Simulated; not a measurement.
Input file for the program:

Input:
```yaml
crystal:
  lattice:
    - [3.8495479695, 0.0, 0.0]
    - [-1.9247739848, 3.3338063347, 0.0]
    - [0.0, 0.0, 6.3069900528]
  atoms:
    - { symbol: Mn, position: [0.0, 0.0, 0.0] }
    - { symbol: Br, position: [0.3333333333, 0.6666666667, 0.2394242722] }
    - { symbol: Br, position: [0.6666666667, 0.3333333333, 0.7605757279] }
kpoints:
  mp_grid: { grid: [8, 8, 5] }
hamiltonian:
  xc: r2scan
  dispersion: d4
  pseudopotentials: { kind: paw }
magnetization: { spin_polarized: true }
scf:
  occupations: { method: gaussian, width: 0.02 }
checkpoint: { read: static.run }
output: { write_density: true, elf: true, volumetric_format: npy }
basis: { fft_grid_basis: typed }
```

Output (shortened):

```
Pseudopotential: Mn, paw, valence charge 15
Pseudopotential: Br, paw, valence charge 7
Functional definition: r2SCAN
Crystal: 3 atoms, lattice volume = 80.942 Å³
Basis set: ecut = 500 eV, 2033 PW (Γ), exchange–correlation on 120×120×192 points (64 copies of the dense FFT grid, shifted against one another)
Bands: 25, of which v1, the nominal top of the filled ones, is band 15 counted from 1 (14 counted from 0)
Symmetry: 12 space group operations
Space group: P-3m1 (ITA 164), of the structure as read, at distance tolerance 4.3e-5 Å
k-points: 40 of 320
Stability of the state it starts from, as read at its close in the collinear treatment (another_mixer)
Spin-polarised start (site moments not shown); this step starts from the density that it was given
iter 1 solved again at ethr=2.25e-7 eV; its pass at ethr=3.10e-3 eV (dr2=6.51e-5 eV) is discarded
SCF iter   1: F=—  HF=-9493.732535 eV  |F-HF|=—  |Δ(HF+E_count)|=         —  Δρ=5.29e-7 (↑5.29e-7 ↓3.29e-7)  dr2=1.23e-10  dr2_τ=1.01e-11  dr2_m=9.70e-11  M=5.000 μB ∫|m|=5.002 μB  β_m=1.20  ethr=2.25e-7  ⟨swp⟩=4.1  Hψ=16645  notcnv=0
preconditioner: auto → Resta (q_TF=auto, 2.299 Å⁻¹)
spin=Collinear: Resta preconditioning applied to the charge; magnetization (m = ρ↑ − ρ↓) channel mixes plain (no charge-response kernel on spin).
SCF iter   2: F=-9493.732535 eV  HF=-9493.732535 eV  |F-HF|=5.46e-11  |Δ(HF+E_count)|=   3.05e-9  Δρ=4.78e-7 (↑4.78e-7 ↓3.89e-7)  dr2=1.88e-11  dr2_τ=1.16e-11  dr2_m=1.34e-10  M=5.000 μB ∫|m|=5.002 μB  ethr=1.00e-12  ⟨swp⟩=6.9  Hψ=8644  notcnv=0
SCF 1 converged in 2 iterations: F = -9493.732535 eV  dr2 = 1.88e-11
Stability not checked (another_mixer)
SCF converged after 2 iterations
Magnetization: 5.0000 μB (17.0000 up, 12.0000 down)
Absolute magnetization: 5.0015 μB (∫|ρ↑−ρ↓|, with the PAW one-centre terms)
Spin contamination: 0.0087 ħ² per cell (⟨S²⟩ above its minimum at these occupations)
Per-site moments (μB) at R_I (Å): [(4.515050038216024, 1.1083832499240844), (0.09058888479754777, 1.1083832499240844), (0.09058888479754809, 1.1083832499240844)]
Free energy (F): -9493.732535 eV
Harris-Foulkes:  -9493.732535 eV  (|F-HF|=5.46e-11)
Internal energy: -9493.732535 eV  (E = F + TS)
E sigma→0 (E₀):  -9493.732535 eV
Fermi energy:    5.626158 eV
--- Per-component energies (eV) ---
  E_band       = -433.718300
  E_kinetic    = 566.226952
  E_local      = -3696.331916  (includes V_loc(G=0)·N_el)
  E_nonlocal   = 397.281909
  E_hartree    = 1506.623171
  E_xc         = -607.875589
  E_vxc        = -385.083935  (∫ρ·V_xc dr)
  E_paw        = -5860.543750  (= ΣΔE_a)
  E_vpaw       = -351.113666  (= ΣTr[D̂ρ^β])
  E_aug_tail   = -0.000005  (compensation charges beyond the density's cutoff)
  E_vtau       = 22.056031  (kinetic-family band-sum trace: ∫τ·v_τ [+ j·A + Jᵃ·Aᵃ] dr)
  E_ewald      = -1798.203639
  E_disp       = -0.310238  (pairwise vdW)
  E_core_change = -0.599431  (= ΣΔE_core)
  E_smearing   =  0.000000  (= −TS)
  E_closure    =  0.000000  (closes the sum)
  Σ components = -9493.732535   (vs F -9493.732535, Δ=0.00e0)
  [band-id]    e_kinetic+e_local+e_nonlocal+2·e_hartree+e_vxc+e_vpaw+e_augmentation_tail+e_vtau = -433.718287   (vs E_band -433.718300, Δ=1.32e-5)
--- Band table (eV; the first three rows and the last of 80) ---
  k-point 0 ↑: bands = ["-80.1779", "-47.6712", "-47.6674", "-47.6674", "-11.1714", "-10.4827", "-0.6042", "0.5474", "0.5474", "1.7882", "1.7882", "2.1619", "2.9788", "2.9788", "3.1310", "4.2564", "4.2564", "7.9595", "9.7240", "12.8053", "12.8053", "14.6932", …
  k-point 1 ↑: bands = ["-80.1779", "-47.6712", "-47.6674", "-47.6674", "-11.1336", "-10.5314", "-0.4332", "0.5530", "0.5530", "1.7877", "1.7877", "2.1371", "2.7888", "2.9474", "2.9474", "4.2896", "4.2896", "8.3704", "9.7597", "12.7450", "12.7450", "14.3195", …
  k-point 2 ↑: bands = ["-80.1779", "-47.6712", "-47.6674", "-47.6674", "-11.0553", "-10.6272", "-0.0763", "0.5622", "0.5622", "1.7871", "1.7871", "1.9411", "2.3626", "2.8992", "2.8992", "4.3408", "4.3408", "9.0889", "9.7716", "12.6547", "12.6547", "13.6859", …
  k-point 39 ↓: bands = ["-73.8042", "-41.3244", "-41.3230", "-41.3172", "-10.2784", "-10.2490", "0.2164", "0.5171", "0.9192", "1.4595", "2.2711", "2.3513", "7.4837", "7.7710", "7.8085", "8.3353", "8.5216", "11.3550", "11.9853", "12.5279", "13.4943", …
```

Cost: around 11 core-seconds (rough) on shared cores.

The first step of the workflow began from a Materials Project structure, measured or hypothetical; the Crystallography Open Database files this formula in space group No. 164, but the cells were not matched. Whether it is the stable phase at ambient conditions was not checked. The r²SCAN+D4 relaxation kept the symmetry of its start; its stability against distortions is not shown here. Spin order of the final state: ferromagnetic, chosen from 5 collinear starts compared on coarse meshes (near-ties went to the first; the four antiferromagnetic starts ended marginally lower in energy), so it is not the lowest order found. Other orbital occupations within this spin state were not tried. No Hubbard U is applied. Scalar-relativistic: spin–orbit coupling is off unless named, which matters more the heavier the elements.

Potentials: the later of the program's two PAW sets.

The program is a plane-wave DFT code.
